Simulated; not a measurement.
# LiC₂ and its competing phases

The calculation used an electronic-structure code, DFT PBE, scalar-relativistic, plane waves, PAW. All cells share a 420 eV cutoff and Γ-centred k meshes spaced at most about 0.3 Å⁻¹ (about 0.25 or finer for metals, 2π included). No spin polarisation.

The zero of energy is the elements' standard structures at the same level; no fitted shifts are applied.

These are static total energies at zero pressure. In LiC2 P-6m2, LiC6 P6/mmm an odd number of electrons in the primitive cell allows no gap without spin; a larger cell or a magnetic state could open one. The reference form of C is held partly by dispersion forces, which this level lacks.

The competitors are the elements and 3 reference phases of this chemical system (from databases or known types: LiC, LiC12, LiC6), relaxed at the same level; other known phases may be missing.

The candidate was reached from: 4-, 6-connected net, elements by coordination.

Space group P-6m2 (No. 187). a = 3.645 Å, b = 3.645 Å, c = 3.500 Å, α = 90.00°, β = 90.00°, γ = 120.00°
```tsv
atom	site	symmetry	x	y	z
Li	1a	-6m2	0.0000	0.0000	0.0000
C	2i	3m.	0.6667	0.3333	0.6807
```

The lowest competing mixture at this composition:

```json
{"phase": "Li", "space group": "-", "source": "element", "share of atoms": "0.2222", "ΔE_f (eV/atom)": "-0.0036"}
{"phase": "LiC6", "space group": "P6/mmm (No. 191)", "source": "Materials Project", "share of atoms": "0.7778", "ΔE_f (eV/atom)": "-0.009"}
```

The lowest database cell of Li (-0.0036) lies slightly below the reference, hence the non-zero entry.

Problem. What are the hull's energy here, the candidate's formation energy and its margin?

Solution. The hull lies at -0.008 eV/atom, the weighted sum of the last column. The candidate has 1.274 eV/atom, which is 1.28 eV/atom above it. The candidate matches no cell in the subsets of the Crystallography Open Database and the Materials Project at hand. The margin is far too high for a likely synthesis. Shaken at random and relaxed again it fell by 49 meV/atom, so it probably isn't a firm minimum. It holds C–C pairs (shortest 1.26 Å).
